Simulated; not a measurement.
ErH: competing structures

Level of theory: DFT PBE, scalar-relativistic, plane waves, PAW, and for the lanthanide a 4f-in-core norm-conserving potential. Settings: cutoff 770 eV, Γ-centred meshes spaced at most about 0.3 Å⁻¹, and about 0.25 Å⁻¹ or finer for metals (2π included), Gaussian smearing. No spin polarisation.

Energies over the elements count from the elements' standard structures at the same level (H₂ as a molecule), with no fitted energy shifts.

These are static total energies at zero pressure. Only the structures computed here compete, so a lower one can exist. With hydrogen, zero-point motion can shift formation energies by some tens of meV/atom.

Invented guesses were relaxed alike, and ends that match in structure were merged. ΔE counts from the first row. Coordination counts H atoms around Er (those within 1.25 times the shortest such distance or 1.15 times the sum of covalent radii, 1.27 where that leaves under three). The ends were matched against large subsets of the Crystallography Open Database and the Materials Project, so a missing match doesn't prove that a structure is unreported.

```tsv
#	reached from	type and space group	atoms	Å³/atom	coordination	ΔE (meV/atom)	gap on mesh (eV)	in databases
1	GaP type (F-43m)	zinc blende, F-43m (No. 216)	2	16.7	Er 4	0	0.00	no match
2	TePt type (P6_3/mmc)	anti-nickel arsenide, P6_3/mmc (No. 194)	4	15.0	Er 6	55	0.00	matches a Materials Project cell
3	TaC type (Fm-3m)	rock salt, Fm-3m (No. 225)	2	14.3	Er 6	77	0.00	matches a Materials Project cell
4	ScTe type (P6_3/mmc)	P6_3/mmc (No. 194)	4	14.9	Er 6	268	0.00	no match
5	random cell	P4/mmm (No. 123)	2	17.8	Er 4	450	0.00	no match
6	SrMg type (Pm-3m)	caesium chloride, Pm-3m (No. 221)	2	15.3	Er 8	677	0.00	no match
```

The lowest: Space group F-43m (No. 216), cubic, a = 5.110 Å. Er is surrounded by 4 H at 2.21 Å; around H lie 4 Er at 2.21 Å. Its energy over the elements is −0.40 eV/atom. It lies below the elements, which doesn't yet make it stable against other compounds or structures. An observed structure of this formula, if there is one, may be missing.

```xyz
2
Lattice="0.0000 2.5549 2.5549 2.5549 0.0000 2.5549 2.5549 2.5549 0.0000" Properties=species:S:1:pos:R:3 pbc="T T T"
Er    0.0000    0.0000    0.0000
H     1.2775    1.2775    1.2775
```

The second: Space group P6_3/mmc (No. 194), hexagonal, a = 3.595 Å, c = 5.350 Å. Er has 6 H at 2.47 Å; H is surrounded by 6 Er at 2.47 Å and 2 H at 2.67 Å. Counting H atoms around Er, the first has Er 4 and the second has Er 6. Shaken at random and relaxed again, row 1 came back. Cells without such a test can be saddle points.

```xyz
4
Lattice="3.5948 0.0000 0.0000 -1.7974 3.1132 0.0000 0.0000 0.0000 5.3496" Properties=species:S:1:pos:R:3 pbc="T T T"
Er    0.0000    2.0755    1.3374
Er    1.7974    1.0377    4.0122
H     0.0000    0.0000    0.0000
H     0.0000    0.0000    2.6748
```

Some candidate types were left out of the draw beforehand, so a known form may be missing.

The lanthanide is trivalent by construction, without f bands, f moments or other valences. The reference runs of the other elements, and any phases without the lanthanide, used 420 eV, which shifts energies against them by under 10 meV/atom. The lanthanide's reference is the lowest of its hcp, dhcp and fcc cells.
